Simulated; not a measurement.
# ThP (CrB-type structure)

Level of theory: DFT, PBEsol, scalar-relativistic, no spin polarisation; plane waves to 420 eV with PAW datasets, 8×8×8 k-mesh, Gaussian smearing of 0.05 eV. The datasets are the program's generated set soft_2.

```
Th P
1.0
     1.89259   -5.52180    0.00000
     1.89259    5.52180    0.00000
     0.00000    0.00000    4.41644
Th P
2 2
Direct
  0.87256 0.12744 0.25000
  0.12744 0.87256 0.75000
  0.61031 0.38969 0.25000
  0.38969 0.61031 0.75000
```

The start was a prototype's sites filled with these elements. The Crystallography Open Database lists the compound in space group Fm-3m (rock salt), so this is a trial structure.

Cell and atoms are those of this level's equilibrium.

The cell has space group Cmcm (read at 0.01 Å). In it the stress is -0.01, -0.02, 0.02, 0.00, 0.00, 0.00 GPa and the largest force component 0.008 eV/Å. Each change below starts from this cell, without further relaxation. Stress is in GPa, positive in compression, in the order xx, yy, zz, yz, xz, xy; energies are counted from the cell above and are free energies with the smearing's entropy, which match forces and stress in a metal.

Problem. What happens when atom 2 (Th) is moved by 0.02 Å along z?

Solution. The energy changes by 2.0 meV per cell, and the force on it along the shift is -0.195 eV/Å (−F/u = 9.76 eV/Å²). Stress: 0.01, -0.02, 0.03, 0.03, 0.00, 0.00.
```tsv
atom	Fx (eV/Å)	Fy	Fz
Th1	0.000	-0.007	0.044
Th2	0.000	0.007	-0.195
P3	0.000	0.006	0.150
P4	0.000	-0.006	0.002
```

Problem. What stress follows from an engineering strain of -1 % in xx, atoms carried along?

Solution. 2.06, 0.27, 1.34, 0.00, 0.00, 0.00 GPa; the energy changes by 5.9 meV per cell.
```
atom  Fx (eV/Å)      Fy     Fz
 Th1      0.000  -0.025  0.000
 Th2      0.000   0.025  0.000
  P3      0.000   0.001  0.000
  P4      0.000  -0.001  0.000
```
The change of the stress over the strain gives a clamped-atom stiffness of about 207 GPa for this component, a secant value that lies under the elastic constant in tension and over it in compression, by several per cent for each per cent of strain.
In a harmonic crystal the energy would rise by V(½Cε² − σ₀ε), with σ₀ the stress of the unstrained cell, = 5.9 meV, which matches.

Scalar-relativistic only: spin–orbit splittings of the heavy atoms' levels are missing.

Time and hardware: 3 timed runs behind this (PBEsol single point; inputs of 4 atoms) took 3.1 to 16 s of wall time each, on 4 threads of Arm Neoverse V2. Launch command: `dft run input.yaml --threads 4 --pin off --max-ram 4096MiB --backend cpu --events-out ev --progress --plain --runs-dir out`. The hosts were shared with other jobs. The program was a development build.
